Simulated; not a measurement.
CF4 on the (111) surface of Cu, space group Fm-3m (No. 225) (top face towards +c; held atoms: 1, 2, 3, 4), one molecule per 22.0 Å². Starting structure (heteroatom down, lowest atom F over a bridge Cu-Cu site; the molecule's atoms stand last):

```yaml
crystal:
  lattice:
    - [5.03937, 0.00000, 0.00000]
    - [-2.51968, 4.36422, 0.00000]
    - [0.00000, 0.00000, 23.95663]
  atoms:
    - { symbol: Cu, position: [0.33333, 0.16667, 0.33394] }
    - { symbol: Cu, position: [0.33333, 0.66667, 0.33394] }
    - { symbol: Cu, position: [0.83333, 0.16667, 0.33394] }
    - { symbol: Cu, position: [0.83333, 0.66667, 0.33394] }
    - { symbol: Cu, position: [0.66667, 0.33333, 0.42042] }
    - { symbol: Cu, position: [0.66667, 0.83333, 0.42042] }
    - { symbol: Cu, position: [0.16667, 0.33333, 0.42042] }
    - { symbol: Cu, position: [0.16667, 0.83333, 0.42042] }
    - { symbol: Cu, position: [0.00000, 0.50000, 0.50690] }
    - { symbol: Cu, position: [0.00000, 0.00000, 0.50690] }
    - { symbol: Cu, position: [0.50000, 0.50000, 0.50690] }
    - { symbol: Cu, position: [0.50000, 0.00000, 0.50690] }
    - { symbol: F, position: [0.52339, 0.53303, 0.66894] }
    - { symbol: C, position: [0.25000, 0.50000, 0.64972] }
    - { symbol: F, position: [0.21698, 0.74037, 0.66894] }
    - { symbol: F, position: [0.25000, 0.50000, 0.59205] }
    - { symbol: F, position: [0.00963, 0.22660, 0.66894] }
```

Computed with an electronic-structure code, DFT PBE+D3(BJ), scalar-relativistic, plane waves, PAW. Plane waves to 420 eV, a k mesh through Γ of 4×4×1 on the computed 17-atom cell and Gaussian smearing (0.10 eV); no spin polarisation. A dipole correction removes the field between periodic images along c.

E_ads is per molecule, from the clean relaxed slab and the free relaxed molecule; negative means bound; no zero-point or thermal terms, forces under 0.04 eV/Å, and the free molecule is spin-polarised where open-shell. Heights count from the highest slab atom.

Q: How strongly does it adsorb?

A: -0.16 eV.

Q: Does the molecule survive, and how close does it come to the surface?

A: It stays whole. Its lowest atom lies 3.15 Å over the highest slab atom; shortest contacts F–Cu 3.40 Å.

Q: How do the dipole along +c and the top face's work function change?

A: The dipole changes by +0.020 e·Å a cell, the work function by -0.16 eV.

Each end is the local minimum that its start leads to.

Spin polarisation was left out, and a magnetic state may lie lower.

Wall times, where recorded: PBE+D3(BJ) cell relaxation, 3.8 s on 8 threads; PBE+D3(BJ) single point (3 runs, 5 to 17 atoms), 4.5 to 32 s each on 4 threads; PBE+D3(BJ) relaxation (4 runs, 5 to 17 atoms), 11 s to 7.7 min each on 4 to 8 threads. They ran on Arm Neoverse V2 or Intel Xeon Platinum 8259CL (Skylake/Cascade Lake). Launch command of the longest: `dft run input.yaml --threads 4 --pin off --max-ram 10240MiB --backend cpu --events-out ev --progress --plain --runs-dir out`. This isn't a like-for-like benchmark. The hosts were shared, and the program was a development build.
